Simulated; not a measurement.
WSe2:
```
WSe2
1.0
    3.30260     0.00000     0.00000
   -1.65130     2.86014     0.00000
    0.00000     0.00000    13.22737
W Se
2 4
Direct
  0.33333   0.66667   0.25000
  0.66667   0.33333   0.75000
  0.33333   0.66667   0.62423
  0.66667   0.33333   0.12423
  0.66667   0.33333   0.37577
  0.33333   0.66667   0.87577
```

This is the r²SCAN+D4-relaxed structure.

**Question.** All from the unnamed program at the r²SCAN+D4 level (PAW), unless another level is named. Predict the static dielectric constant ε0 (ions relaxed, cell fixed)?

**Answer.** 14.5 (xx = yy), 6.17 (zz).

**Question.** Next, the electronic dielectric constant ε∞ (DFPT)?

**Answer.** 14.4 (xx = yy), 6.14 (zz).

Space group P6_3/mmc. Symmetry was held in the r²SCAN+D4 relaxation; of distortions, only those at the zone centre were tested. No spin polarisation was allowed. Scalar-relativistic: spin–orbit coupling is off unless named, which matters more the heavier the elements.

Potentials: the later of the program's two PAW sets.
